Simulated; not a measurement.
An input:

Input:
```yaml
crystal:
  lattice:
    - [-2.5355400063, 2.5355400063, 2.5355400063]
    - [2.5355400063, -2.5355400063, 2.5355400063]
    - [2.5355400063, 2.5355400063, -2.5355400063]
  atoms:
    - { symbol: Ba, position: [0.0, 0.0, 0.0] }
kpoints:
  mp_grid: { grid: [11, 11, 11] }
  band_path:
    path:
      - [[0.0, 0.0, 0.0], [0.5, -0.5, 0.5], [0.0, 0.0, 0.5], [0.0, 0.0, 0.0], [0.25, 0.25, 0.25], [0.5, -0.5, 0.5]]  # Γ-H-N-Γ-P-H
      - [[0.25, 0.25, 0.25], [0.0, 0.0, 0.5]]  # P-N
    npoints: 18
hamiltonian:
  xc: r2scan
  pseudopotentials: { kind: paw }
scf:
  n_extra_bands: 8
  convergence: { dr2_threshold: 0.0000000001 }
  occupations: { method: gaussian, width: 0.1 }
checkpoint: { write: metal.run }
output:
  forces: true
  stress: true
  eigenvalues: true
  cutoff_correction: 700 eV
  dos:
    e_range: [-15.0, 12.0]
    de: 0.05
    nscf_kmesh: { grid: [17, 17, 17] }
    projected: { site_lists: { cell: [Ba] } }
```

How many symmetry operations and irreducible k-points will the run report?

48 operations, 56 of 1331 k-points.

With a cutoff of 500 eV, how many plane waves at Γ?

1601.

It took around 24 core-seconds (rough) on shared server cores.

Space group Im-3m (bcc (W type)). The r²SCAN relaxation kept the symmetry of its start; phonons on a q-mesh show no instability. Scalar-relativistic: spin–orbit coupling is off unless named, which matters more the heavier the elements.

Potentials: the later of the program's two PAW sets.

The program is a plane-wave DFT code.
